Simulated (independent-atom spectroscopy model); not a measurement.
**X-ray reflectivity of Si / In₂O₃ / GaAs**

Calculated: specular X-ray reflectivity by Parratt recursion with Névot-Croce roughness and Henke factors; no beam divergence or background; θ is the grazing angle of incidence, not 2θ. Photon energy 8047.8 eV; layers from the top.

```
layer  density (g/cm³)  thickness (nm)  roughness of its top (nm)
   Si             2.04              12                       0.39
In₂O₃             6.57            7.48                       0.36
 GaAs             5.32       substrate                       0.71
```

(θ (°), log₁₀ R): (0.100, -0.01), (0.150, -0.02), (0.200, -0.03), (0.250, -0.08), (0.300, -0.26), (0.350, -0.79), (0.400, -0.89), (0.450, -1.14), (0.500, -1.59), (0.550, -2.29), (0.600, -2.84), (0.650, -2.78), (0.700, -2.72), (0.750, -2.66), (0.800, -2.67), (0.850, -2.83), (0.900, -3.21), (0.950, -3.60), (1.000, -3.42), (1.050, -3.25), (1.100, -3.28), (1.150, -3.47), (1.200, -3.79), (1.250, -4.23), (1.300, -4.82), (1.350, -4.59), (1.400, -4.11), (1.450, -3.90), (1.500, -3.90), (1.550, -4.08), (1.600, -4.46), (1.650, -5.04), (1.700, -5.06), (1.750, -4.73), (1.800, -4.57), (1.850, -4.55), (1.900, -4.64), (1.950, -4.87), (2.000, -5.30), (2.050, -5.59), (2.100, -5.25), (2.150, -5.01), (2.200, -4.96), (2.250, -5.06), (2.300, -5.30), (2.350, -5.72), (2.400, -6.19), (2.450, -5.95), (2.500, -5.62), (2.550, -5.47), (2.600, -5.48), (2.650, -5.64), (2.700, -5.97), (2.750, -6.44), (2.800, -6.46), (2.850, -6.14), (2.900, -5.97), (2.950, -5.95), (3.000, -6.07), (3.050, -6.33)

The reflectivity stays below one half from 0.35° on. Away from its ends the grid shows 7 minima deeper than 0.02 in log₁₀ R, and log₁₀ R is -6.3 at 3.05°.
